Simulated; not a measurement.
Simulated powder pattern, Co Kα, λ = 1.79026 Å (kinematic, ideal powder, no thermal factors, no anomalous dispersion; the 30 strongest lines at most, above 1 %, up to 2θ = 90°):

```json
[
 {"2θ (°)": "16.23", "I/Imax (%)": "9.4"},
 {"2θ (°)": "31.27", "I/Imax (%)": "11"},
 {"2θ (°)": "32.79", "I/Imax (%)": "19"},
 {"2θ (°)": "35.42", "I/Imax (%)": "100"},
 {"2θ (°)": "45.94", "I/Imax (%)": "28"},
 {"2θ (°)": "55.65", "I/Imax (%)": "24"},
 {"2θ (°)": "58.37", "I/Imax (%)": "1.9"},
 {"2θ (°)": "60.25", "I/Imax (%)": "22"},
 {"2θ (°)": "65.23", "I/Imax (%)": "1.3"},
 {"2θ (°)": "66.11", "I/Imax (%)": "15"},
 {"2θ (°)": "67.72", "I/Imax (%)": "15"},
 {"2θ (°)": "68.74", "I/Imax (%)": "3.9"},
 {"2θ (°)": "74.95", "I/Imax (%)": "6.7"},
 {"2θ (°)": "77.45", "I/Imax (%)": "2.6"},
 {"2θ (°)": "86.53", "I/Imax (%)": "8.6"}
]
```

The pattern belongs to a structure relaxed with r²SCAN+D4 (plane waves, PAW).

Question: Which compound is it?
A) MoS2, P6_3/mmc (Mo on 2c, S on 4f)
B) MgBr2, CdI2 type
C) PbS, Cmcm (Pb on 4c, S on 4c)

Answer: B, MgBr2, CdI2 type

Question: Give the lattice parameters.

Answer: a = 3.836 Å, c = 6.342 Å.

Space group P-3m1 (CdI2 type). The workflow started from a Materials Project entry (that database holds measured and hypothetical structures alike); the Crystallography Open Database files this formula in space group No. 164, but the cells were not matched. Its standing as an ambient phase is unchecked. The cell was relaxed with r²SCAN+D4 under the symmetry of its start; its stability against distortions is not shown here.

Potentials: the later of the program's two PAW sets.
